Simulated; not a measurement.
CuInP$_{2}$Te$_{6}$:
```
CELL_PARAMETERS angstrom
      7.00465     0.00000     0.00000
     -3.50232     6.06620     0.00000
      0.00000     0.00000    34.00000
ATOMIC_POSITIONS crystal
  P  0.00000 0.00000 0.53155
  Te 0.96741 0.32042 0.55495
  Te 0.35301 0.03259 0.55495
  Te 0.67958 0.64699 0.55495
  Cu 0.33333 0.66667 0.54285
  In 0.66667 0.33333 0.48980
  P  0.00000 0.00000 0.46400
  Te 0.04302 0.68419 0.44505
  Te 0.64117 0.95698 0.44505
  Te 0.31581 0.35883 0.44505
```
The layer is periodic in x and y and isolated along z.

Relaxed with PBE.

Task: All from plane-wave PAW PBE, unless another level is named. Give the hole effective mass, in the valley at Γ.

Result: band 1: 0.99 mₑ; band 2: 0.10 mₑ.

Task: And the gap with spin–orbit coupling?

Result: 0.19 eV.

Space group P3 (polar CuInP2S6-type). The layer was typed in or built on a layer type; whether it exists free-standing was not checked. Symmetry was held in the PBE relaxation; its stability against distortions is not shown here. No spin polarisation was allowed. Spin–orbit coupling is left out wherever it is not named.

Potentials: the later of the program's two PAW sets.
